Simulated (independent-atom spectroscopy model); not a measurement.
**X-ray reflectivity of Ni / Al₂O₃**

Calculated: specular X-ray reflectivity by Parratt recursion with Névot-Croce roughness and Henke factors; no beam divergence or background; θ is the grazing angle of incidence, not 2θ. Photon energy 6930.3 eV; layers from the top.

```tsv
layer	density (g/cm³)	thickness (nm)	roughness of its top (nm)
Ni	8.89	29.7	0.81
Al₂O₃	3.95	substrate	0.22
```

```
θ (°)  log₁₀ R
 0.09     0.00
 0.13    -0.01
 0.17    -0.01
 0.21    -0.01
 0.25    -0.01
 0.29    -0.02
 0.33    -0.02
 0.37    -0.03
 0.41    -0.04
 0.45    -0.07
 0.49    -0.35
 0.53    -0.65
 0.57    -1.19
 0.61    -1.37
 0.65    -1.21
 0.69    -2.07
 0.73    -1.90
 0.77    -1.64
 0.81    -2.16
 0.85    -2.86
 0.89    -2.09
 0.93    -2.18
 0.97    -3.08
 1.01    -2.92
 1.05    -2.44
 1.09    -2.65
 1.13    -3.89
 1.17    -3.18
 1.21    -2.79
 1.25    -3.03
 1.29    -4.45
 1.33    -3.51
 1.37    -3.11
 1.41    -3.34
 1.45    -4.54
 1.49    -3.86
 1.53    -3.42
 1.57    -3.59
 1.61    -4.47
 1.65    -4.21
 1.69    -3.72
 1.73    -3.81
 1.77    -4.44
 1.81    -4.51
 1.85    -4.01
 1.89    -4.02
 1.93    -4.46
 1.97    -4.70
 2.01    -4.28
 2.05    -4.23
```

The reflectivity stays below one half from 0.49° on. Away from its ends the grid shows 10 minima deeper than 0.02 in log₁₀ R, and log₁₀ R is -4.2 at 2.05°.
